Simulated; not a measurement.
TiO₂:
```xyz
12
Lattice="4.5792 0.0000 0.0000 0.0000 5.5735 0.0000 0.0000 0.0000 4.9234" Properties=species:S:1:pos:R:3 pbc="T T T"
Ti     2.2896     3.7757     3.6925
Ti     2.2896     1.7978     1.2308
Ti     0.0000     4.5846     1.2308
Ti     0.0000     0.9889     3.6925
O      3.3377     3.4528     0.3986
O      1.2415     2.1207     4.5248
O      3.5311     4.9074     2.8603
O      1.0481     0.6661     2.0631
O      1.0481     4.9074     4.5248
O      3.5311     0.6661     0.3986
O      1.2415     3.4528     2.0631
O      3.3377     2.1207     2.8603
```

Relaxed with PBE.

Problem. Which orbitals make up the states near the band edges at the PBE level (PAW)?

Solution. Top 1 eV of the valence band: O 2p 90 %, Ti 3d 8 %. Bottom 1 eV of the conduction band: Ti 3d 88 %, O 2p 9 %. Projections are on Löwdin-orthogonalised atomic valence shells; empty p or d shells of many metals are not among them.

Problem. Tabulate the density of states.

Solution. States/eV per cell of 12 atoms, in 0.25 eV bins, energy from the valence-band maximum.

```csv
E (eV),total,O 2p,Ti 3d,O 2s
-5.05,0.00,0.00,0.00,0.00
-4.80,0.75,0.52,0.16,0.00
-4.55,9.23,6.39,2.15,0.04
-4.30,11.15,7.85,2.64,0.05
-4.05,16.42,11.76,3.99,0.06
-3.80,12.62,9.09,3.11,0.04
-3.55,9.80,6.97,2.57,0.03
-3.30,6.63,4.80,1.63,0.04
-3.05,11.02,8.33,2.23,0.11
-2.80,6.68,5.09,1.29,0.08
-2.55,9.81,7.69,1.67,0.13
-2.30,10.06,8.07,1.57,0.11
-2.05,10.88,8.97,1.49,0.12
-1.80,10.53,8.91,1.23,0.11
-1.55,10.66,9.24,1.07,0.09
-1.30,11.70,10.23,1.18,0.07
-1.05,10.95,9.59,1.13,0.05
-0.80,9.63,8.57,0.90,0.04
-0.55,9.82,8.78,0.92,0.03
-0.30,12.15,11.17,0.85,0.03
-0.05,1.50,1.42,0.07,0.00
0.20,0.00,0.00,0.00,0.00
0.45,0.00,0.00,0.00,0.00
0.70,0.00,0.00,0.00,0.00
0.95,0.00,0.00,0.00,0.00
1.20,0.00,0.00,0.00,0.00
1.45,0.00,0.00,0.00,0.00
1.70,0.00,0.00,0.00,0.00
1.95,0.00,0.00,0.00,0.00
2.20,0.00,0.00,0.00,0.00
2.45,0.00,0.00,0.00,0.00
2.70,8.13,0.45,7.50,0.07
2.95,16.08,1.06,14.64,0.14
3.20,13.51,1.32,11.87,0.12
3.45,10.58,1.50,8.82,0.10
3.70,18.67,3.26,14.88,0.19
3.95,12.93,2.73,9.80,0.09
4.20,9.37,2.19,6.81,0.06
4.45,5.89,1.46,4.13,0.04
4.70,0.85,0.24,0.57,0.00
4.95,0.27,0.02,0.20,0.03
5.20,6.01,0.66,4.42,0.70
5.45,5.92,0.89,4.22,0.59
5.70,6.71,1.26,4.66,0.57
5.95,7.96,1.78,5.36,0.56
6.20,5.81,1.50,3.82,0.31
6.45,7.74,2.27,4.95,0.28
6.70,10.30,3.33,6.45,0.20
6.95,12.37,4.31,7.62,0.10
7.20,0.91,0.33,0.55,0.00
7.45,0.00,0.00,0.00,0.00
```

Space group Pbcn. This is a known high-pressure phase of the composition, computed here at zero pressure and temperature. The PBE relaxation kept the symmetry of its start; whether a distortion lowers the energy is not shown. The run is not spin-polarised.

Potentials: the later of the program's two PAW sets.
